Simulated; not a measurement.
Surface loss at microwave frequencies, Drude damping in the near infrared and electronic heat conduction all follow from the resistivity and the plasma energy of a metal.

The yardstick is fcc Ag. Frequency 10 GHz, photon energy 1.2 eV, T = 300 K, Lorenz number 2.44×10⁻⁸ WΩ/K². All rows are cubic metals, run without spin polarisation.

Methods, by column: resistivity, plasma energy, N(E_F): PBEsol, Boltzmann equation with harmonic phonons, 300 K, mean over directions.

No claim is made that these are known or stable phases: CuAl2 (Fm-3m, cF12). Spin–orbit coupling is left out unless named.

Definitions used: R_s = √(πfμ₀ρ) = 6.283 mΩ × √(f ρ); ħγ = ħε₀ω_p²ρ = 0.1345 meV × (ħω_p)² ρ; quality = ω/γ; κ_e = L₀T/ρ = 732/ρ.

```
crystal              ρ (μΩ·cm)  ħω_p (eV)  N(E_F) (states/eV/atom)  surface resistance (mΩ)  damping ħγ (meV)  Drude quality  electronic κ (W/(m·K))
-------------------  ---------  ---------  -----------------------  -----------------------  ----------------  -------------  ----------------------
bcc W                      5.1        7.9                     0.44                       45              42.8             15                     140
bcc Li                      11        6.6                     0.46                       66              64.4             19                      67
bcc Ta                      13        9.0                     1.26                       72               142            8.5                      56
fcc Ag, reference          1.6        9.2                     0.26                       25              18.2             66                     460
CuAl2 (Fm-3m, cF12)        4.1        7.9                     0.28                       40              34.4             35                     180
fcc Rh                     4.3       10.1                     1.23                       41              59.0             20                     170
TaC (rock salt)             15        8.3                     0.31                       77               139            8.6                      49
fcc Ca                     9.7        4.1                     1.58                       62              21.9             55                      75
fcc Ir                     4.4       10.7                     0.89                       42              67.8             18                     170
TiC (rock salt)             12        3.6                     0.14                       69              20.9             57                      61
fcc Pt                     7.5        9.0                     2.03                       54              81.7             15                      98
fcc Al                     2.3       12.4                     0.40                       30              47.6             25                     320
```

Question: One entry in the column «Drude quality» was worked out wrongly. Which, and what should it be?

Answer: The row of bcc W shows 15. From its own inputs, Drude quality: 1200/42.8 = 28. The other rows agree with the rules.

With the correction: By Drude quality (highest first): fcc Ag (66 ± 12) ≈ TiC (57 ± 11) ≈ fcc Ca (55 ± 10), CuAl2 (Fm-3m, cF12) (35 ± 6.6) ≈ bcc W (28 ± 5.3) ≈ fcc Al (25 ± 4.7) ≈ fcc Rh (20 ± 3.8) ≈ bcc Li (19 ± 3.5) ≈ fcc Ir (18 ± 3.3) ≈ fcc Pt (15 ± 2.8), TaC (8.6 ± 1.6) ≈ bcc Ta (8.5 ± 1.6). The ± follows from allowances picked for this note (resistivity 12 %, plasma energy 4 %, 12 % for the model), carried to first order and added in quadrature; ≈ joins neighbours closer than their two ± added in quadrature. On this figure 0 of 11 candidates do clearly better than the reference.

Only phonon scattering is included, so films lose more. Interband absorption, often the larger optical loss, is outside the Drude quality. Resistivities move by up to 12 % from half the mesh. The rows are a sample of cubic metals; oxides, V to Ni (no spin in these runs) and Tl, Pb, Bi were not drawn. Limits of the draw: cubic metals without O, V to Ni, Tl, Pb or Bi. As a rule kept out of such tables: 4f compounds, open-shell compounds run without a Hubbard term, cells found unstable in the tests at hand, cells close to a higher symmetry, and runs set to a pressure or over 12 % in volume from the crystal's fullest run.
